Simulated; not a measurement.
Ag:
```xyz
1
Lattice="2.7891 0.0000 0.0000 -1.3946 2.4155 0.0000 0.0000 0.0000 26.0000" Properties=species:S:1:pos:R:3 pbc="T T F"
Ag     0.0000     0.0000    13.0000
```
The layer is periodic in x and y and isolated along z.

Relaxed with PBE.

### Question
All from plane-wave PAW PBE, unless another level is named. Give the electronic character.

### Answer
metallic.

### Question
Give the gap with spin–orbit coupling.

### Answer
none.

### Question
What about the work function?

### Answer
Roughly 4.5 to 4.6 eV without spin–orbit coupling; the Fermi level still shifts with the k-mesh (24×24 against 42×42).

Space group P6/mmm (flat triangular-type). The layer was typed in or built on a layer type; whether it exists free-standing was not checked. It is flat by the symmetry kept. The cell was relaxed with PBE under the symmetry of its start; its stability against distortions is not shown here. No spin polarisation was allowed. Scalar-relativistic: spin–orbit coupling is off unless named, which matters more the heavier the elements.

Potentials: the later of the program's two PAW sets.
